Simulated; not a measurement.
## Relaxing ThTe2 (CdCl2-type structure)

Method: LDA, scalar-relativistic; no spin polarisation; PAW, 420 eV, Γ-centred 6×6×6 mesh, 0.05 eV Gaussian smearing; PAW files: the program's generated set soft_2.

The structure was built from a prototype; whether the compound forms in it isn't claimed.

The first cell:

```cif
data_structure
_symmetry_space_group_name_H-M 'P 1'
_symmetry_Int_Tables_number 1
_cell_length_a 7.7454
_cell_length_b 7.7454
_cell_length_c 7.7454
_cell_angle_alpha 35.996
_cell_angle_beta 35.996
_cell_angle_gamma 35.996
_cell_volume 143.56
loop_
_atom_site_label
_atom_site_type_symbol
_atom_site_fract_x
_atom_site_fract_y
_atom_site_fract_z
_atom_site_occupancy
Th1 Th 0.00000 0.00000 0.00000 1
Te1 Te 0.25200 0.25200 0.25200 1
Te2 Te 0.74800 0.74800 0.74800 1
```

The runs in order:

| run | level | k-mesh | kind | V (Å³/atom) | P (GPa) | E − E(final) (meV/atom) | gap on the mesh (eV) |
| --- | --- | --- | --- | --- | --- | --- | --- |
| 1 | LDA | 6×6×6 | fixed cell | 47.85 | -6.6 | – | 1.36 |
| 2 | LDA | 6×6×6 | shape and atoms relaxed, volume fixed | 47.85 | -0.5 | – | 1.68 |
| 3 | LDA | 6×6×6 | shape and atoms relaxed, volume fixed | 47.69 | -0.4 | – | 1.67 |
| 4 | LDA | 6×6×6 | shape and atoms relaxed, volume fixed | 47.69 | -0.4 | 31.5 | 1.67 |
| 5 | LDA | 6×6×6 | shape and atoms relaxed, volume fixed | 47.55 | -0.4 | 31.1 | 1.66 |
| 6 | LDA | 6×6×6 | shape and atoms relaxed, volume fixed | 45.37 | -0.5 | 23.9 | 1.62 |
| 7 | LDA | 6×6×6 | shape and atoms relaxed, volume fixed | 43.10 | -0.8 | 12.7 | 1.49 |
| 8 | LDA | 6×6×6 | shape and atoms relaxed, volume fixed | 40.94 | -0.8 | 0.0 | 1.30 |

At this volume the pressure is -0.83 GPa; it isn't quite the equilibrium of this level of theory.

The final structure (symmetry read at 0.01 Å). It takes space group R-3m (No. 166, trigonal). Conventional cell: a = 4.477 Å, b = 4.477 Å, c = 21.229 Å, α = 90.00°, β = 90.00°, γ = 120.00°. Th (site symmetry -3m) is surrounded by 6 Te at 3.10 Å. Around Te (site symmetry 3m) lie 3 Th at 3.10 Å. (Shells end 15 % past the nearest neighbour.)

- At the final geometry the gap, band path included, is 1.28 eV.
- The runs in the table took roughly 9 core-minutes.

**What lies behind the numbers.**

Formal charges Th⁴⁺, Te²⁻ balance and leave closed shells on every ion, so a band insulator is expected, and the gap is 1.28 eV.

Within 0.6 eV of the edges the projected states are 80 % Te 5p at the top of the valence band and 57 % Th 6d at the bottom of the conduction band. The lowest excitation takes an electron from Te back to Th, as in polar semiconductors.

Shannon's ionic radii give a check on the bond lengths: Th⁴⁺ with 6 neighbours 0.94 Å + Te²⁻ 2.21 Å (six-fold value) = 3.15 Å against a computed mean of 3.10 Å. Sums and bonds agree within 3 %, so ion sizes set the bond lengths.

Kohn–Sham gaps of semilocal functionals lie under measured ones, often by a third or more. Spin–orbit coupling, which matters for such heavy elements, is left out. The structure is built of weakly bound layers, and this functional has no dispersion term, so their spacing and all that hangs on it (volume, the soft elastic constants, low modes, dielectric constants) are poorly given.
